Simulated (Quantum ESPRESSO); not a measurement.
```yaml
crystal:
  lattice:
    - [2.31795, 1.33827, 4.97564]
    - [-2.31795, 1.33827, 4.97564]
    - [0.00000, -2.67654, 4.97564]
  atoms:
    - { symbol: Mg, position: [0.00000, 0.00000, 0.00000] }
    - { symbol: Mg, position: [0.50000, 0.50000, 0.50000] }
    - { symbol: C, position: [0.25000, 0.25000, 0.25000] }
    - { symbol: C, position: [0.75000, 0.75000, 0.75000] }
    - { symbol: O, position: [0.25000, 0.97199, 0.52801] }
    - { symbol: O, position: [0.75000, 0.02801, 0.47199] }
    - { symbol: O, position: [0.52801, 0.25000, 0.97199] }
    - { symbol: O, position: [0.47199, 0.75000, 0.02801] }
    - { symbol: O, position: [0.97199, 0.52801, 0.25000] }
    - { symbol: O, position: [0.02801, 0.47199, 0.75000] }
```
The geometry is a computed Materials Project entry, not a measured one. It is MgCO3 in R-3c; whether this form has been observed was not checked. Stability against distortions was not tested.

A lattice sum over point charges, one formal value an element (Mg +2, C +4, O -2), with no Sternheimer factor, costs far less than a self-consistent run. Taken along the main axis of each site's self-consistent tensor, it gives:

| site | V along that axis, point charges (a.u.) |
|---|---|
| Mg (atoms 1, 2) | -0.023 |
| C (atoms 3, 4) | 0.377 |

Problem. How do the values of PBE PAW (JTH datasets; density from pw.x of a modified build of Quantum ESPRESSO, gradients reconstructed from it by a script) compare?

Solution. 
| site | Vzz, PAW (a.u.) | PAW over point charges |
|---|---|---|
| Mg | -0.053 | 2.3 |
| C | 0.375 | 1.0 |
  Cores are frozen. Against all-electron runs on small test molecules, this scheme's |Vzz| missed by +9 % on C, −2 to +6 % on O. Mg had no test against all-electron runs. Where η passes 0.9 the sign of Vzz means little.
